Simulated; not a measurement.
Data:

Rb2MgCl4:
```yaml
crystal:
  lattice:
    - [-2.49690, 2.49690, 8.11096]
    - [2.49690, -2.49690, 8.11096]
    - [2.49690, 2.49690, -8.11096]
  atoms:
    - { symbol: Rb, position: [0.35716, 0.35716, 0.00000] }
    - { symbol: Rb, position: [0.64284, 0.64284, 0.00000] }
    - { symbol: Mg, position: [0.00000, 0.00000, 0.00000] }
    - { symbol: Cl, position: [0.15476, 0.15476, 0.00000] }
    - { symbol: Cl, position: [0.84524, 0.84524, 0.00000] }
    - { symbol: Cl, position: [0.50000, 0.00000, 0.50000] }
    - { symbol: Cl, position: [0.00000, 0.50000, 0.50000] }
```

This is the r²SCAN-relaxed structure.

Q: All from r²SCAN in a plane-wave PAW code, unless another level is named. Estimate the Bader charges.

A: Rb +0.88, Mg +1.75, Cl -0.88 to -0.87 e.

Space group I4/mmm. The first step of the workflow began from a Materials Project structure, measured or hypothetical; the Crystallography Open Database copy checked does not list it. Its standing as an ambient phase is unchecked. The r²SCAN relaxation kept the symmetry of its start; its stability against distortions is not shown here.

Potentials: the later of the program's two PAW sets.
